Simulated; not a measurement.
# AcAl₃ in the AuCu3-type structure

Level of theory: DFT, PBEsol, scalar-relativistic, no spin polarisation; plane waves to 600 eV with PAW datasets, Γ-centred 8×8×8 mesh, 0.05 eV Gaussian smearing. The datasets are the program's generated set soft_2.

```cif
data_structure
_symmetry_space_group_name_H-M 'P 1'
_symmetry_Int_Tables_number 1
_cell_length_a 4.5697
_cell_length_b 4.5697
_cell_length_c 4.5697
_cell_angle_alpha 90.000
_cell_angle_beta 90.000
_cell_angle_gamma 90.000
_cell_volume 95.43
loop_
_atom_site_label
_atom_site_type_symbol
_atom_site_fract_x
_atom_site_fract_y
_atom_site_fract_z
_atom_site_occupancy
Ac1 Ac 0.00000 0.00000 0.00000 1
Al1 Al 0.00000 0.50000 0.50000 1
Al2 Al 0.50000 0.50000 0.00000 1
Al3 Al 0.50000 0.00000 0.50000 1
```

The structure was built from a prototype; whether the compound forms in it isn't claimed.

The cell above was scaled in volume, its shape and atoms being fixed by the lattice's symmetry. Energies are counted from the cell above.

| V (Å³/atom) | ΔE (meV/atom) | P (GPa) |
| --- | --- | --- |
| 22.90 | 7.6 | 2.6 |
| 23.38 | 1.8 | 1.2 |
| 23.86 | 0.0 | 0.0 |
| 24.33 | 1.8 | -1.1 |
| 24.81 | 6.7 | -2.2 |

Q: What do the points give for the equilibrium volume, the bulk modulus and its pressure derivative (third-order Birch–Murnaghan)?

A: V0 = 23.85 Å³/atom, B0 = 60 GPa, B0′ isn't fixed: the energies give 3.9, and a fit of the pressures differs by over 0.35.

B0·V0 = 59.9 GPa × 23.85 Å³ = 8.92 eV/atom sets the scale: near the minimum ΔE ≈ ½ B0 V0 x², with x = V/V0 − 1, and a pressure of 0.6 GPa squeezes the volume by about 1 %. At the ends of the curve: x = −4.0 % predicts 7.1 meV/atom and the run gives 7.6; x = +4.0 % predicts 7.2 meV/atom and the run gives 6.7. Compression costs more and expansion less than the parabola says, since the crystal stiffens as it shrinks; B0′ measures that.

No spin–orbit coupling, a notable omission for heavy elements. The run is a metal.

Run times: 5 of the runs behind this (PBEsol single point; inputs of 4 atoms) took 3.2 to 15 s of wall time each (median 3.5 s), on 4 threads (processor not recorded). The program was a development build.
